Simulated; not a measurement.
Computed properties of ZnO

ZnO:
```
ZnO
1.0
    2.64577     0.00000     0.00000
    0.00000     2.64577     0.00000
    0.00000     0.00000     2.64577
Zn O
1 1
Direct
  0.00000   0.00000   0.00000
  0.50000   0.50000   0.50000
```

Space group Pm-3m (No. 221), CsCl type; conventional cell a = 2.646 Å, b = 2.646 Å, c = 2.646 Å, α = 90.00°, β = 90.00°, γ = 90.00°.

Method: the unnamed program at the r²SCAN level (PAW). The cell and atoms are relaxed at this level. Other levels are named where they apply.

Cell and energy:

- Volume per atom = 9.26 Å³
- Density = 7.30 g/cm³
- Formation energy from the elements (no fitted shifts) = -0.87 eV/atom

Electronic structure:

* **Electronic character**: no gap, with almost no states at the Fermi level (zero-gap or semimetallic)
* **Density of states at the Fermi level**: 0.00 states/eV per atom (mean over ±0.08 eV)

Mechanics:

- Bulk modulus (Birch–Murnaghan fit) = 189 GPa
- Pressure derivative B′ = 4.5
- Elastic constants (relaxed ions, GPa) = C11 = 498, C12 = 33.9, C44 = -73.1
- Mechanical stability = unstable (C has a negative eigenvalue)

The cell is a constructed one: a structure type filled with these elements; neither database checked (COD, Materials Project) lists it. It is not the phase usual at ambient conditions (space group No. 186). The cell was relaxed with r²SCAN under the symmetry of its start. As this level gives no gap, shear constants depend on the k-mesh and smearing (Fermi–Dirac, 0.1 eV here). The references are the lowest solids computed at this level, not always the standard phases (solids in place of the gases).

Potentials: the later of the program's two PAW sets.
